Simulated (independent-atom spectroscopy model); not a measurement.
**X-ray reflectivity of La / Al₂O₃**

Calculated: specular X-ray reflectivity by Parratt recursion with Névot-Croce roughness and Henke factors; no beam divergence or background; θ is the grazing angle of incidence, not 2θ. Photon energy 6930.3 eV; layers from the top.

```
layer  density (g/cm³)  thickness (nm)  roughness of its top (nm)
   La             5.57            23.8                       0.29
Al₂O₃             3.95       substrate                        0.7
```

```csv
θ (°),log₁₀ R
0.1,-0.06
0.15,-0.09
0.2,-0.14
0.25,-0.20
0.3,-0.30
0.35,-0.54
0.4,-0.98
0.45,-1.32
0.5,-1.48
0.55,-1.82
0.6,-2.05
0.65,-2.07
0.7,-2.24
0.75,-2.54
0.8,-2.60
0.85,-2.60
0.9,-2.76
0.95,-3.01
1,-3.04
1.05,-3.02
1.1,-3.16
1.15,-3.38
1.2,-3.41
1.25,-3.37
1.3,-3.48
1.35,-3.67
1.4,-3.73
1.45,-3.69
1.5,-3.76
1.55,-3.93
1.6,-4.01
1.65,-3.97
1.7,-4.01
1.75,-4.15
1.8,-4.25
1.85,-4.24
1.9,-4.26
1.95,-4.36
2,-4.47
2.05,-4.48
2.1,-4.49
2.15,-4.57
2.2,-4.67
2.25,-4.70
2.3,-4.71
2.35,-4.77
2.4,-4.86
2.45,-4.91
2.5,-4.92
2.55,-4.96
2.6,-5.04
2.65,-5.10
2.7,-5.13
2.75,-5.16
2.8,-5.22
2.85,-5.28
2.9,-5.32
2.95,-5.35
3,-5.40
3.05,-5.46
```

The reflectivity stays below one half from 0.3° on. Away from its ends the grid shows 4 minima deeper than 0.02 in log₁₀ R, and log₁₀ R is -5.5 at 3.05°.
